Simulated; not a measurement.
According to DFT-PBE with PAW potentials, PbI₂ in the hexagonal phase (P6_3mc; Pb on 2b, I on 2b, I on 2a) relaxes to a = 4.674 Å, c = 15.716 Å. Pb has 6 nearest neighbours from 3.28 Å (octahedral); I on 2b has 3 nearest neighbours from 3.28 Å (trigonal pyramidal); I on 2a has 3 nearest neighbours from 3.28 Å (trigonal pyramidal). Its formation energy from the elements is -0.67 eV/atom, with no fitted shifts.

The Kohn–Sham gap is 2.45 eV (indirect). The valence maximum lies on the K–Γ line, 74 % of the way from K and the conduction minimum at Γ. The electron mass is 0.27, 0.27, 2.1 mₑ (principal values). The hole mass is 1.1, 5.1, 5.9 mₑ (principal values).

The workflow started from an entry of the Crystallography Open Database (COD), which files this formula under 4 space groups. It is not the phase usual at ambient conditions (space group No. 164). The PBE relaxation kept the symmetry of its start; its stability against distortions is not shown here. The volume lies over 15 % above that of the usual cell of this phase: another minimum, or an error of the functional. A crystal of weakly bound layers computed without a dispersion correction: the cell and the soft elastic constants depend strongly on that. The references are the lowest solids computed at this level, not always the standard phases. Scalar-relativistic: spin–orbit coupling is off unless named, which matters more the heavier the elements.

Potentials: the later of the program's two PAW sets.
